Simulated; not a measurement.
A run. Input:

Input:
```yaml
crystal:
  lattice:
    - [1.55663, -4.73324, 0.0]
    - [1.55663, 4.73324, 0.0]
    - [0.0, 0.0, 3.90681]
  atoms:
    - { symbol: Mo, position: [0.639, 0.361, 0.25] }
    - { symbol: Pd, position: [0.918, 0.082, 0.25] }
    - { symbol: Mo, position: [0.361, 0.639, 0.75] }
    - { symbol: Pd, position: [0.082, 0.918, 0.75] }
kpoints:
  mp_grid: { grid: [11, 11, 9] }
basis: { xc_grid: 2 }
hamiltonian:
  xc: pbe
  pseudopotentials: { paw: { folder: ./paw }, kind: paw }
scf:
  occupations: { method: gaussian, width: 0.1 }
relax:
  f_tol: 0.02
  max_steps: 150
  cell: {}
output: { eigenvalues: true }
```

Output (shortened):

```
Pseudopotential: Mo, paw, valence charge 14
Pseudopotential: Pd, paw, valence charge 18
Functional definition: PBE
Crystal: 4 atoms, lattice volume = 57.570 Å³
Basis set: ecut = 420 eV, 1131 PW (Γ), exchange–correlation on 72×72×54 points (8 copies of the dense FFT grid, shifted against one another)
Bands: 39, of which v1, the nominal top of the filled ones, is band 32 counted from 1 (31 counted from 0)
Symmetry: 8 space group operations
Space group: Cmcm (ITA 63), of the structure as read, at distance tolerance 3.9e-5 Å
k-points: 180 of 1089
SCF 1 converged in 9 iterations: F = -23854.870827 eV  dr2 = 4.99e-9
relax step   1: F+E_penalty+E_count = -23854.87082658 eV  Δ(F+E_penalty+E_count) = +0.000e0 eV  max|allowed force component| = 2.905e0 eV/Å  Δτ_max = 0.0000 Å  P = +36.367 GPa  Ω = 57.570 Å³  (9 SCF iters, dr2 threshold 1.00e-7 eV, accepted)
Crystal: 4 atoms, lattice volume = 63.491 Å³
Basis set: ecut = 420 eV, 1241 PW (Γ), exchange–correlation on 72×72×54 points (8 copies of the dense FFT grid, shifted against one another)
SCF 2 converged in 7 iterations: F = -23856.067681 eV  dr2 = 1.82e-8
relax step   2: F+E_penalty+E_count = -23856.06768054 eV  Δ(F+E_penalty+E_count) = -1.197e0 eV  max|allowed force component| = 9.879e-1 eV/Å  Δτ_max = 0.1068 Å  P = +2.973 GPa  Ω = 63.491 Å³  energy of the carried Pulay correction = -2.781e-3 eV  (7 SCF …
Crystal: 4 atoms, lattice volume = 63.292 Å³
Basis set: ecut = 420 eV, 1227 PW (Γ), exchange–correlation on 72×72×54 points (8 copies of the dense FFT grid, shifted against one another)
SCF 3 converged in 7 iterations: F = -23856.720981 eV  dr2 = 4.53e-8
relax step   3: F+E_penalty+E_count = -23856.72098075 eV  Δ(F+E_penalty+E_count) = -6.533e-1 eV  max|allowed force component| = 3.660e-1 eV/Å  Δτ_max = 0.1056 Å  P = -1.101 GPa  Ω = 63.292 Å³  energy of the carried Pulay correction = -2.692e-3 eV  (7 SCF …
Crystal: 4 atoms, lattice volume = 62.386 Å³
SCF 4 converged in 6 iterations: F = -23857.310549 eV  dr2 = 1.77e-7
relax step   4: F+E_penalty+E_count = -23857.31054912 eV  Δ(F+E_penalty+E_count) = -5.896e-1 eV  max|allowed force component| = 3.298e-1 eV/Å  Δτ_max = 0.0625 Å  P = -1.624 GPa  Ω = 62.386 Å³  energy of the carried Pulay correction = -2.283e-3 eV  (6 SCF …
Crystal: 4 atoms, lattice volume = 61.090 Å³
Basis set: ecut = 420 eV, 1183 PW (Γ), exchange–correlation on 72×72×54 points (8 copies of the dense FFT grid, shifted against one another)
SCF 5 converged in 6 iterations: F = -23857.686329 eV  dr2 = 7.26e-8
relax step   5: F+E_penalty+E_count = -23857.68632853 eV  Δ(F+E_penalty+E_count) = -3.758e-1 eV  max|allowed force component| = 2.788e-1 eV/Å  Δτ_max = 0.0202 Å  P = +1.176 GPa  Ω = 61.090 Å³  energy of the carried Pulay correction = -1.687e-3 eV  (6 SCF …
Crystal: 4 atoms, lattice volume = 60.645 Å³
Basis set: ecut = 420 eV, 1187 PW (Γ), exchange–correlation on 72×72×54 points (8 copies of the dense FFT grid, shifted against one another)
SCF 6 converged in 6 iterations: F = -23857.735212 eV  dr2 = 3.44e-7
relax step   6: F+E_penalty+E_count = -23857.73521207 eV  Δ(F+E_penalty+E_count) = -4.888e-2 eV  max|allowed force component| = 7.584e-2 eV/Å  Δτ_max = 0.0395 Å  P = +2.942 GPa  Ω = 60.645 Å³  energy of the carried Pulay correction = -1.479e-3 eV  (6 SCF …
Crystal: 4 atoms, lattice volume = 63.017 Å³
Basis set: ecut = 420 eV, 1259 PW (Γ), exchange–correlation on 72×72×54 points (8 copies of the dense FFT grid, shifted against one another)
SCF 7 converged in 6 iterations: F = -23857.713280 eV  dr2 = 1.67e-7
relax step   7: F+E_penalty+E_count = -23857.71328015 eV  Δ(F+E_penalty+E_count) = +2.193e-2 eV  max|allowed force component| = 7.871e-2 eV/Å  Δτ_max = 0.0045 Å  P = -5.768 GPa  Ω = 63.017 Å³  energy of the carried Pulay correction = -2.569e-3 eV  (6 SCF …
Crystal: 4 atoms, lattice volume = 61.337 Å³
Basis set: ecut = 420 eV, 1215 PW (Γ), exchange–correlation on 72×72×54 points (8 copies of the dense FFT grid, shifted against one another)
the search or the solves at the SCF's close seem to have found levels that the self-consistency loop had missed (the run counts 1) …
SCF 8 converged in 9 iterations: F = -23857.746849 eV  dr2 = 4.11e-12
relax step   8: F+E_penalty+E_count = -23857.74684869 eV  Δ(F+E_penalty+E_count) = -1.164e-2 eV  max|allowed force component| = 1.753e-2 eV/Å  Δτ_max = 0.0033 Å  P = +0.157 GPa  Ω = 61.337 Å³  energy of the carried Pulay correction = -1.801e-3 eV  (9 SCF iters, accepted)
Crystal: 4 atoms, lattice volume = 61.372 Å³
Basis set: ecut = 420 eV, 1211 PW (Γ), exchange–correlation on 72×72×54 points (8 copies of the dense FFT grid, shifted against one another)
SCF 9 converged in 6 iterations: F = -23857.746848 eV  dr2 = 7.03e-10
relax step   9: F+E_penalty+E_count = -23857.74684823 eV  Δ(F+E_penalty+E_count) = +4.602e-7 eV  max|allowed force component| = 1.478e-2 eV/Å  Δτ_max = 0.0032 Å  P = +0.042 GPa  Ω = 61.372 Å³  energy of the carried Pulay correction = -1.817e-3 eV  (6 SCF …
Crystal: 4 atoms, lattice volume = 61.378 Å³
SCF 10 converged in 6 iterations: F = -23857.746920 eV  dr2 = 1.81e-11
relax step  10: F+E_penalty+E_count = -23857.74692003 eV  Δ(F+E_penalty+E_count) = -7.181e-5 eV  max|allowed force component| = 5.507e-4 eV/Å  Δτ_max = 0.0015 Å  P = -0.003 GPa  Ω = 61.378 Å³  energy of the carried Pulay correction = -1.820e-3 eV  (6 SCF …
Crystal: 4 atoms, lattice volume = 61.378 Å³
Basis set: ecut = 420 eV, 1215 PW (Γ), exchange–correlation on 80×80×60 points (8 copies of the dense FFT grid, shifted against one another)
SCF 11 converged in 6 iterations: F = -23857.755175 eV  dr2 = 3.19e-11
relax step  11: F+E_penalty+E_count = -23857.75517499 eV  Δ(F+E_penalty+E_count) = -8.255e-3 eV  max|allowed force component| = 5.053e-4 eV/Å  Δτ_max = 0.0000 Å  P = +0.325 GPa  Ω = 61.378 Å³  stress off target by 5.62e-1 GPa  SCF on the basis re-selected at …
Crystal: 4 atoms, lattice volume = 61.466 Å³
SCF 12 converged in 6 iterations: F = -23857.755358 eV  dr2 = 7.25e-10
relax step  12: F+E_penalty+E_count = -23857.75535773 eV  Δ(F+E_penalty+E_count) = -1.827e-4 eV  max|allowed force component| = 1.984e-3 eV/Å  Δτ_max = 0.0010 Å  P = +0.024 GPa  Ω = 61.466 Å³  energy of the carried Pulay correction = -2.824e-5 eV  (6 SCF …
Crystal: 4 atoms, lattice volume = 61.466 Å³
SCF 13 converged in 8 iterations: F = -23857.755387 eV  dr2 = 3.65e-15
relax step  13: F+E_penalty+E_count = -23857.75538706 eV  Δ(F+E_penalty+E_count) = -2.932e-5 eV  max|allowed force component| = 1.999e-3 eV/Å  Δτ_max = 0.0000 Å  P = +0.023 GPa  Ω = 61.466 Å³  stress off target by 4.56e-2 GPa  SCF on the basis re-selected at …
SCF converged after 8 iterations
Stability not checked: this state was not tested for a lower state beside it, because too few of the mixer's solves of this state at the end of the SCF gave a …
Free energy (F): -23857.755387 eV
Harris-Foulkes:  -23857.755387 eV  (|F-HF|=3.64e-12)
Internal energy: -23857.737474 eV  (E = F + TS)
E sigma→0 (E₀):  -23857.746431 eV
Entropy (-TS):   -0.017913 eV (-4.478 meV/atom)
Fermi energy:    20.228538 eV
--- Per-component energies (eV) ---
  E_band       = -410.481223
  E_kinetic    = 1737.697857
  E_local      = -5526.943604  (includes V_loc(G=0)·N_el)
  E_nonlocal   = 1034.535929
  E_hartree    = 2151.756208
  E_xc         = -629.828227
  E_vxc        = -790.304042  (∫ρ·V_xc dr)
  E_paw        = -14042.853025  (= ΣΔE_a)
  E_vpaw       = -1168.980330  (= ΣTr[D̂ρ^β])
  E_aug_tail   = 0.000553  (compensation charges beyond the density's cutoff)
  E_ewald      = -8582.103166
  E_smearing   = -0.017913  (= −TS)
  E_closure    =  0.000000  (closes the sum)
  Σ components = -23857.755387   (vs F -23857.755387, Δ=0.00e0)
--- Forces (eV/Å), atoms counted from 1 ---
  atom   1  Mo     0.00000000    -0.00199868     0.00000000
  atom   2  Pd     0.00000000     0.00042836     0.00000000
  atom   3  Mo     0.00000000     0.00199868     0.00000000
  atom   4  Pd     0.00000000    -0.00042836     0.00000000
  max |Σ_I F_I| component: 0.00e0 eV/Å
--- Stress (GPa, compression-positive) ---
       -0.012323       0.000000       0.000000
        0.000000       0.045615       0.000000
        0.000000       0.000000       0.035283
  P = ⅓ Tr σ = 0.0229 GPa (0.229 kbar)
--- Band table (eV; the first three rows and the last of 180) ---
  k-point 0: bands = ["-64.6052", "-64.5712", "-40.7785", "-40.7095", "-30.4700", "-30.3682", "-30.2830", "-30.2377", "-30.0870", "-30.0567", "-14.9716", "-14.9062", "-14.7431", "-14.6169", "-14.1829", "-14.0947", "12.9046", "14.6247", "15.0698", "15.5919", …
  k-point 1: bands = ["-64.6042", "-64.5723", "-40.7765", "-40.7116", "-30.4680", "-30.3736", "-30.2805", "-30.2366", "-30.0861", "-30.0576", "-14.9749", "-14.9105", "-14.7346", "-14.6191", "-14.1803", "-14.0975", "13.0354", "14.6621", "15.1010", "15.2940", …
  k-point 2: bands = ["-64.6012", "-64.5752", "-40.7706", "-40.7178", "-30.4620", "-30.3874", "-30.2733", "-30.2352", "-30.0834", "-30.0602", "-14.9806", "-14.9227", "-14.7136", "-14.6253", "-14.1728", "-14.1053", "13.4113", "14.7220", "15.0078", "15.1752", …
  k-point 179: bands = ["-64.5912", "-64.5853", "-40.7509", "-40.7388", "-30.4366", "-30.4204", "-30.2521", "-30.2434", "-30.0744", "-30.0691", "-14.9851", "-14.9697", "-14.6648", "-14.6448", "-14.1468", "-14.1317", "14.8985", "14.9827", "15.3679", "15.5321", …
--- Relaxed structure (11 steps of the walk, 10 accepted, 2 SCFs on fresh bases) ---
  F+E_penalty+E_count = -23857.75538706 eV   max|allowed force component| = 1.999e-3 eV/Å   (the final SCF, on the basis selected at the relaxed cell)
  cell:  # Å, volume = 61.4664 Å³
    - [1.329370707797693, -5.312873139168078, 0.0]
    - [1.329370707797693, 5.312873139168078, 0.0]
    - [0.0, 0.0, 4.351431721591228]
  atoms:
    - { symbol: Mo, position: [0.6746290308345914, 0.32537096916540864, 0.24999999999999997] }
    - { symbol: Pd, position: [0.9307593150592981, 0.06924068494070185, 0.24999999999999997] }
    - { symbol: Mo, position: [0.32537096916540864, 0.6746290308345914, 0.7499999999999999] }
    - { symbol: Pd, position: [0.06924068494070185, 0.9307593150592981, 0.7499999999999999] }
```

Cost: around 4 core-minutes (rough) on shared cores.

The start of the workflow was typed in or built on a structure type; neither database checked (COD, Materials Project) lists it. Whether it is the stable phase at ambient conditions was not checked. Symmetry was held in the PBE relaxation; its stability against distortions is not shown here. The run is not spin-polarised. Scalar-relativistic: spin–orbit coupling is off unless named, which matters more the heavier the elements.

Potentials: the earlier of the program's two PAW sets.

The program is a plane-wave DFT code.
